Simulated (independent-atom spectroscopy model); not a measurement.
## X-ray reflectivity of GaP / GaN

Model calculation of the specular X-ray reflectivity by Parratt recursion with Névot-Croce roughness and Henke factors; no beam divergence or background; θ is the grazing angle of incidence, not 2θ. Photon energy 10000 eV; layers from the top.

```tsv
layer	density (g/cm³)	thickness (nm)	roughness of its top (nm)
GaP	4.1	3.73	0.75
GaN	6.15	substrate	0.86
```

```
θ (°)  log₁₀ R
  0.1    -0.01
 0.15    -0.01
  0.2    -0.02
 0.25    -0.05
  0.3    -1.12
 0.35    -1.81
  0.4    -2.39
 0.45    -2.93
  0.5    -3.34
 0.55    -3.52
  0.6    -3.54
 0.65    -3.54
  0.7    -3.57
 0.75    -3.63
  0.8    -3.72
 0.85    -3.83
  0.9    -3.96
 0.95    -4.12
    1    -4.29
 1.05    -4.48
  1.1    -4.69
 1.15    -4.92
  1.2    -5.16
 1.25    -5.42
  1.3    -5.69
 1.35    -5.94
  1.4    -6.17
 1.45    -6.34
  1.5    -6.47
 1.55    -6.58
  1.6    -6.68
 1.65    -6.78
  1.7    -6.90
 1.75    -7.04
  1.8    -7.19
 1.85    -7.36
  1.9    -7.55
 1.95    -7.75
    2    -7.96
 2.05    -8.19
  2.1    -8.43
 2.15    -8.67
  2.2    -8.91
```

The reflectivity stays below one half from 0.3° on. Away from its ends the grid shows no minima deeper than 0.02 in log₁₀ R, and log₁₀ R is -8.9 at 2.2°.
